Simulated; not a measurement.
CaCd2Sb2:
```yaml
crystal:
  lattice:
    - [4.68143, 0.00000, 0.00000]
    - [-2.34071, 4.05424, 0.00000]
    - [0.00000, 0.00000, 7.62558]
  atoms:
    - { symbol: Ca, position: [0.00000, 0.00000, 0.00000] }
    - { symbol: Cd, position: [0.33333, 0.66667, 0.63005] }
    - { symbol: Cd, position: [0.66667, 0.33333, 0.36995] }
    - { symbol: Sb, position: [0.33333, 0.66667, 0.23811] }
    - { symbol: Sb, position: [0.66667, 0.33333, 0.76189] }
```

Relaxed with r²SCAN.

Question: Map the electron localisation function on the plane through (0.000, 0.000, 0.000) spanned by u = [0, 0, 1] and v = [1, -1, 0] in lattice vectors, from r²SCAN (plane waves, PAW).

Answer: x is the fraction of u, y of v (the angle between them is 90°; rows are the nearest grid lines); atoms in the plane: Ca at (0.00, 0.00), Cd at (0.63, 0.33), Cd at (0.37, 0.67), Sb at (0.24, 0.33), Sb at (0.76, 0.67).
```
|%%@@%=                           =%@@%%|
|@@@@#:                           :#@@@@|
|@@@%=.                   ......  .=%@@@|
|=-:     .........     .::-=++**+-. .:-=|
|      ...............:-=++*****###+-.  |
|:     .....::----:..:-+**+=---==+*##*=:|
|-.    ....:-==++=-:.:-+*+=--:::-=+*##*-|
|+:    ...:-+*%%%*+-:.-++=-.     :-+*##+|
|+:    ..::=+#@@@#+=:.-++=-.     .-=*##+|
|=.   .....:-++*++=:..-+*=--:. .:-=+##*=|
|-.  .::::..:-===-::.:-+*+=--::--=+*##+-|
|...-=+**++=::.......:--=+***+++*###*=:.|
|.:=*###*+++***+=--:.......::=++**+=-...|
|-+##*+=--::--=+*+-:.::-===-:..::::.  .-|
|=*##+=-:. .:--=*+-..:=++*++-:.....   .=|
|+##*=-.     .-=++-.:=+#@@@#+=::..    :+|
|+##*+-:     .-=++-.:-+*%%%*+-:...    :+|
|-*##*+=-:::--=+*+-:.:-=++==-:....    .-|
|:=*##*+==---=+**+-:..:----::.....     :|
|  .-+###*****++=-:...............      |
|=-:. .-+**++=-::.     .........     :-=|
|@@@%=.  ......                   .=%@@@|
|@@@@#:                           :#@@@@|
|%%@@%=                           =%@@%%|
```
Scale: ten equal steps from 0.000 (start of ' ') to 0.894 (end of '@'), in the order ' .:-=+*#%@'; x runs from 0.000 to 1.00, y from 0.000 (bottom) to 1.00 (top).

The density is the valence pseudo-density with augmentation charge, so density and ELF within about 1 Å of a nucleus are not all-electron values.

Space group P-3m1. The first step of the workflow began from a Materials Project structure, measured or hypothetical; the Crystallography Open Database files this formula in space group No. 164, but the cells were not matched. Its standing as an ambient phase is unchecked. The r²SCAN relaxation kept the symmetry of its start; its stability against distortions is not shown here. Scalar-relativistic: spin–orbit coupling is off unless named, which matters more the heavier the elements.

Potentials: the later of the program's two PAW sets.
